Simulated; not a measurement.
Vacancy hop by nudged elastic band: LuH2

input.yaml:

```yaml
crystal:
  lattice:
    - [0.0, 5.011574, 5.011574]
    - [5.011574, 0.0, 5.011574]
    - [5.011574, 5.011574, 0.0]
  atoms:
    - { symbol: Lu, position: [0.00027894, -0.00452487, 0.00068165] }
    - { symbol: H, position: [0.12282683, 0.12818048, 0.12685795] }
    - { symbol: H, position: [0.37404831, 0.37201574, 0.3755521] }
    - { symbol: H, position: [0.12431423, 0.12408667, 0.62558497] }
    - { symbol: H, position: [0.37360233, 0.37592521, 0.87632484] }
    - { symbol: Lu, position: [-0.00196146, 0.49550721, 0.00335693] }
    - { symbol: H, position: [0.12339619, 0.6270646, 0.12225419] }
    - { symbol: H, position: [0.37828659, 0.87674844, 0.37375263] }
    - { symbol: Lu, position: [-0.00190362, 0.50031082, 0.49799425] }
    - { symbol: H, position: [0.12314285, 0.62638335, 0.62539103] }
    - { symbol: H, position: [0.36640784, 0.88076069, 0.8775387] }
    - { symbol: Lu, position: [0.50381342, -0.00468819, -0.00362907] }
    - { symbol: H, position: [0.62696615, 0.12387675, 0.1232494] }
    - { symbol: H, position: [0.87627067, 0.37480008, 0.37383306] }
    - { symbol: Lu, position: [0.49927573, 0.00097112, 0.49617282] }
    - { symbol: H, position: [0.62302612, 0.13207609, 0.62083007] }
    - { symbol: H, position: [0.8743616, 0.37056224, 0.87650837] }
    - { symbol: Lu, position: [0.49666016, 0.50123359, -0.00054154] }
    - { symbol: H, position: [0.62185426, 0.6283645, 0.1242048] }
    - { symbol: H, position: [0.87675378, 0.87060322, 0.37541896] }
    - { symbol: Lu, position: [0.50096085, 0.4994559, 0.49953062] }
    - { symbol: H, position: [0.62357571, 0.61863531, 0.63081117] }
    - { symbol: H, position: [0.87419244, 0.87485185, 0.87889655] }
kpoints:
  mp_grid: { grid: [3, 3, 3] }
magnetization:
  spin_polarized: false
scf:
  occupations: { method: fermi_dirac, width: 0.1 }
hamiltonian:
  pseudopotentials: { kind: paw }
  xc: pbe
basis:
  ecutwfc: 420
neb:
  images: 3
  relax_end_points: true
  climbing: true
  f_tol: 0.05
  max_iterations: 40
  order_check: false
  final_atoms:
    - { symbol: Lu, position: [0.00027894, -0.00452487, 0.00068165] }
    - { symbol: H, position: [0.12282683, 0.12818048, 0.12685795] }
    - { symbol: H, position: [0.37404831, 0.37201574, 0.3755521] }
    - { symbol: H, position: [0.12431423, 0.12408667, 0.62558497] }
    - { symbol: H, position: [0.37360233, 0.37592521, 0.87632484] }
    - { symbol: Lu, position: [-0.00196146, 0.49550721, 0.00335693] }
    - { symbol: H, position: [0.12339619, 0.6270646, 0.12225419] }
    - { symbol: H, position: [0.37828659, 0.87674844, 0.37375263] }
    - { symbol: Lu, position: [-0.00190362, 0.50031082, 0.49799425] }
    - { symbol: H, position: [0.12314285, 0.62638335, 0.62539103] }
    - { symbol: H, position: [0.36640784, 0.88076069, 0.8775387] }
    - { symbol: Lu, position: [0.00594826, -0.00090259, 0.49536907] }
    - { symbol: H, position: [0.62696615, 0.12387675, 0.1232494] }
    - { symbol: H, position: [0.87627067, 0.37480008, 0.37383306] }
    - { symbol: Lu, position: [0.49927573, 0.00097112, 0.49617282] }
    - { symbol: H, position: [0.62302612, 0.13207609, 0.62083007] }
    - { symbol: H, position: [0.8743616, 0.37056224, 0.87650837] }
    - { symbol: Lu, position: [0.49666016, 0.50123359, -0.00054154] }
    - { symbol: H, position: [0.62185426, 0.6283645, 0.1242048] }
    - { symbol: H, position: [0.87675378, 0.87060322, 0.37541896] }
    - { symbol: Lu, position: [0.50096085, 0.4994559, 0.49953062] }
    - { symbol: H, position: [0.62357571, 0.61863531, 0.63081117] }
    - { symbol: H, position: [0.87419244, 0.87485185, 0.87889655] }
```

Launch command:

```bash
dft run input.yaml --threads 4 --pin off --max-ram 8192MiB --backend cpu --events-out ev --progress --plain --runs-dir out
```

Origin of the cell: a database entry, scaled a little.

The cell is 2×2×2 cells of LuH2 with one Lu taken out; atom 12 (Lu) hops into the empty site, 3.53 Å away before the end points are relaxed. All atoms were shaken by about 0.02 Å first.

Output (shortened):

```
Warning: neb: disabling space-group detection — the band's intermediate images generally break the endpoint symmetry, so no spatial operation reduces the k-mesh or symmetrises the density, ex […]
Pseudopotentials: kind: paw
Pseudopotential: Lu, paw, valence charge 25, recommended cutoff 420 eV (normal), Lu.paw
Pseudopotential: H, paw, valence charge 1, recommended cutoff 420 eV (normal), H.paw
Functional definition: PBE
  exchange = pbe_x(kappa = kappa, mu = beta*pi^2/3)
  correlation = pbe_c(beta = beta)
parallel-image band execution: 3 concurrent image workers
NEB image 0
Crystal: 23 atoms, lattice volume = 251.740 Å³
Basis set: ecut = 420 eV, 4957 PW (Γ), exchange–correlation on 96×96×96 points (8 copies of the dense FFT grid, shifted against one another)
Bands: 119, of which v1, the nominal top of the filled ones, is band 96 counted from 1 (95 counted from 0)
[… 6 lines left out …]
Initial density: superposition of atomic densities (neutral atoms: chi_scale 0, normalization atom), corrected by the library's trained network
Functional: x = pbe(κ = 0.804, μ = 0.219515), c = pbe(β = 0.066725)
SCF iter   1: F=—  HF=-103393.362543 eV  Δρ=2.82e-3  dr2=3.00e-2  defer=7
SCF iter   2: F=—  HF=-103393.345891 eV  Δρ=1.21e-3  dr2=1.76e-3  defer=37
SCF iter   3: F=—  HF=-103393.346363 eV  Δρ=4.20e-4  dr2=4.09e-4  defer=37
[… 3 lines left out …]
SCF iter   7: F=—  HF=-103393.345811 eV  Δρ=1.20e-5  dr2=2.52e-7  defer=37
SCF iter   8: F=—  HF=-103393.345811 eV  Δρ=6.06e-6  dr2=9.05e-8
SCF iter   9: F=-103393.345811 eV  HF=-103393.345811 eV  Δρ=1.53e-6  dr2=7.25e-9
NEB iter   1: max|band force component| = 1.476e1 eV/Å  barrier→ = 10.3117 eV  barrier← = 10.3117 eV  Δτ_max = 0.2000 Å  (50 SCF iters)
NEB iter   2: max|band force component| = 7.654e0 eV/Å  barrier→ = 5.6455 eV  barrier← = 5.6455 eV  Δτ_max = 0.2000 Å  (30 SCF iters)
NEB iter   3: max|band force component| = 2.847e0 eV/Å  barrier→ = 3.6739 eV  barrier← = 3.6739 eV  Δτ_max = 0.1932 Å  (30 SCF iters)
NEB iter   4: max|band force component| = 1.367e0 eV/Å  barrier→ = 2.9997 eV  barrier← = 2.9997 eV  Δτ_max = 0.1905 Å  (30 SCF iters)
NEB iter   5: max|band force component| = 4.053e-1 eV/Å  barrier→ = 2.6606 eV  barrier← = 2.6606 eV  CI = image 2  Δτ_max = 0.0470 Å  (27 SCF iters)
NEB iter   6: max|band force component| = 1.717e-1 eV/Å  barrier→ = 2.5991 eV  barrier← = 2.5991 eV  CI = image 2  Δτ_max = 0.0209 Å  (22 SCF iters)
NEB iter   7: max|band force component| = 2.334e-2 eV/Å  barrier→ = 2.5828 eV  barrier← = 2.5828 eV  CI = image 2  Δτ_max = 0.0000 Å  (21 SCF iters)
--- NEB band (5 images, 7 band iterations, 210 SCF iterations, 55 more in tests of the images' electronic states and relaxations of end points) ---
  forward barrier  = 2.582832 eV
  backward barrier = 2.582817 eV
  lagrangian_above_aufbau_ev (what the smearing adds, to first order; not taken off the barriers): saddle image -0.067530 eV, end points -0.124537 and -0.124559 eV
  climbing image's point = of an order that was not read
  energies are F+E_penalty+E_count in eV, relative to image 0
  image     s (Å)  Δ vs image 0  max|band force component| (eV/Å)
      0    0.0000      0.000000                                 —
      1    1.1697      1.072867                          1.203e-2
  *   2    2.3395      2.582832                          2.334e-2
      3    3.5085      1.071359                          1.218e-2
      4    4.6775      0.000016                                 —
```

The converged band:

```tsv
image	path over all atoms (Å)	ΔF (eV)	Lu x	y	z (Å)
0	0.00	0.000	0.00	2.50	2.50
1	1.17	1.073	0.50	2.50	2.00
2	2.34	2.583	1.25	2.50	1.24
3	3.51	1.071	2.01	2.50	0.49
4	4.68	0.000	2.51	2.50	0.00
```

Highest image (2), forces in eV/Å:

```xyz
23
Lattice="0.000 5.012 5.012 5.012 0.000 5.012 5.012 5.012 0.000" Properties=species:S:1:pos:R:3:forces:R:3 pbc="T T T" image=2
Lu   -0.075   -0.235   -0.078   -0.023   -0.002   -0.019
H     1.256    0.536    1.243    0.007    0.016   -0.001
H     3.758    3.861    3.753    0.000    0.006   -0.001
H     3.571    3.721    1.346   -0.011    0.000    0.015
H     6.361    6.294    3.566    0.014    0.000   -0.011
Lu    2.577   -0.234    2.574    0.017    0.004    0.022
H     3.757    1.143    3.754    0.000   -0.006    0.000
H     6.260    4.467    6.262   -0.001   -0.014    0.007
Lu    4.926    2.502    2.585    0.005    0.000   -0.007
H     6.165    3.719    3.943   -0.015   -0.003    0.014
H     8.959    6.296    6.161    0.015    0.002   -0.015
Lu    1.247    2.501    1.243   -0.006    0.001   -0.007
H     1.351    3.722    3.569    0.015    0.000   -0.009
H     3.573    6.293    6.358   -0.010    0.000    0.015
Lu    2.578    5.237    2.573    0.021   -0.004    0.017
H     3.753    6.365    3.757   -0.001    0.007    0.001
H     6.263    8.574    6.260    0.000    0.000    0.000
Lu    2.590    2.502    4.921   -0.008    0.000    0.005
H     3.945    3.721    6.160    0.013   -0.002   -0.016
H     6.164    6.294    8.952   -0.016    0.002    0.013
Lu    4.938    5.238    4.933   -0.019    0.002   -0.023
H     6.264    6.453    6.259    0.001   -0.001    0.000
H     8.771    8.661    8.763    0.002   -0.007   -0.002
```

Barrier of this path: 2.58 eV forwards, 2.58 eV backwards, after 7 band iterations.

Caveats: no moments, though an odd count or open d shells may carry them; no spin-orbit coupling, though heavy elements are present; the k mesh is coarse if the cell is a metal; a small cell with a neutral vacancy and no spin, whose shape can make like sites unlike; the cell is held at a rescaled volume, and strain moves barriers; the hop was drawn among near neighbours and need not be the easiest path; few images and a loose tolerance, and neither the top nor the ends were tested for their order.

The run took 12 min on 4 threads of Arm Neoverse V1, with other jobs on the host, peak memory 1.9 GiB, from the program's own first density.
